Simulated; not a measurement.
C in space group Ia-3 (No. 206; C on 16c) at seven volumes, DFT-PBEsol with PAW potentials, atoms relaxed in a fixed cubic cell at each. One row is withheld.

```
V (Å³/atom)  P (GPa)
-----------  -------
5.008              ?
5.173          28.55
5.338          13.23
5.503           0.02
5.668         -11.35
5.833         -21.14
5.998         -29.55
```

Question: Fit the shown pressures and predict the withheld one.

Answer: Third-order Birch–Murnaghan: P = (3/2)B₀(x^(7/2) − x^(5/2))[1 + (3/4)(B′ − 4)(x − 1)] with x = (V₀/V)^(2/3). Least squares on the six rows gives V₀ = 5.503 Å³/atom, B₀ = 407.8 GPa, B′ = 4.00. At V = 5.008, x = 1.0649 and P = 46.42 GPa. The run itself gave 46.26 GPa.

This is the BC8 structure, predicted for carbon at very high pressure. It is not the phase usual at ambient conditions (space group No. 194, 227). The cell was relaxed with PBEsol under the symmetry of its start; its stability against distortions is not shown here.

Potentials: the earlier of the program's two PAW sets. The files were generated under PBE; for other functionals the program regenerates the frozen cores, and for LDA and PBEsol the local potential too.
